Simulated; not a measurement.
## Trial structures of LiBeH3

LiBeH3 was placed in 7 structures, taken from a database of computed structures, borrowed from other compounds or built from prototypes, and relaxed with PBEsol and then r2SCAN+rVV10, symmetry kept. Energies are static, from a final single point; gaps are the least over its mesh and special points. Computed values for non-magnetic cells; some structures come from databases, others from prototypes and may be hypothetical.

```csv
start,ends in,volume (Å³/atom),"energy, r2SCAN+rVV10 (meV/atom)","gap, r2SCAN+rVV10 (eV)",shaken (PBEsol)
KZnF3 type (No. 221),Pm-3m,6.29,110,1.66,returns (10 atoms)
NaNbO3 type (No. 148),R-3,6.52,104,4.18,not tested
NaNbO3 type (No. 161),R-3c,6.19,98,2.52,not tested
NaFeF3 type (No. 63),Cmcm,6.10,105,2.20,not tested
BiSbTe3 type (No. 160),R3m,7.29,314,2.32,falls 202 meV
database cell C2 (10 atoms),C2,8.97,0,5.04,not tested
CoNiO3 type (No. 2),R-3,6.52,104,4.17,not tested
```
Energies count from the lowest cell; the last column tells what a randomly displaced small cell does when relaxed without symmetry, which tests only the distortions that fit it.

Of the symmetric cells the lowest is the one started from database cell C2 (10 atoms), which ends in C2 (No. 5), 98 meV an atom below the next (NaNbO3 type (No. 161)). Other structures, not tried here, could lie lower.

The start from NaNbO3 type (No. 148) relaxes into the same structure as CoNiO3 type (No. 2). The cells shaken are PBEsol's, whose volumes can differ from those tabled by ten per cent. The falls are PBEsol's, in meV an atom on the shaken cell's own mesh; a cell that falls isn't a minimum, and its place in the table may change once it distorts.

The cells in order of energy (the first three):
- database cell C2 (10 atoms): C2, 8.97 Å³ an atom. Li has 5 H at 1.82–2.06 Å; Be has 4 H at 1.40–1.45 Å; H has 1 Be at 1.40 Å and 2 Li at 1.82–1.95 Å; H has 1 Be at 1.43 Å and 2 Li at 1.98–2.06 Å; H has 2 Be at 1.43–1.45 Å and 1 Li at 1.99 Å.
- NaNbO3 type (No. 161): R-3c, 6.19 Å³ an atom. Li is surrounded by 3 H at 1.92 Å; Be is surrounded by 6 H at 1.60 Å; H is surrounded by 2 Be at 1.60 Å and 1 Li at 1.92 Å.
- CoNiO3 type (No. 2): R-3, 6.52 Å³ an atom. Around Li lie 6 H at 1.79–2.02 Å; around Be lie 6 H at 1.61–1.62 Å; around H lie 2 Be at 1.61–1.62 Å and 2 Li at 1.79–2.02 Å.

The lowest symmetric cell:
```
Li Be H
1.0
     4.56565   -1.94380    0.00096
     4.56565    1.94380    0.00096
    -0.87752    0.00000    5.05151
Li Be H
2 2 6
Direct
  0.19328 0.05490 0.36697
  0.94510 0.80672 0.63303
  0.34701 0.09900 0.85023
  0.90100 0.65299 0.14977
  0.13996 0.01459 0.72423
  0.98541 0.86004 0.27577
  0.38231 0.26387 0.67076
  0.73613 0.61769 0.32924
  0.25568 0.26999 0.11345
  0.73001 0.74432 0.88655
```

Wall-clock times with 5 to 10 atoms in the input: r2SCAN+rVV10 single point (7 runs), 3.3 to 27 s each; r2SCAN+rVV10 relaxation (7 runs), 4.4 to 53 s each; PBEsol relaxation (9 runs), 3.3 s to 4 min each. They ran on 2 to 4 threads of various Arm Neoverse and Intel Xeon processors. Launch command of the longest: `dft run input.yaml --threads 2 --pin off --max-ram 2211MiB --backend cpu --events-out ev --progress --plain --runs-dir out`. Each time covers all that its run computed. The hosts were shared with other jobs. The program was a development build.
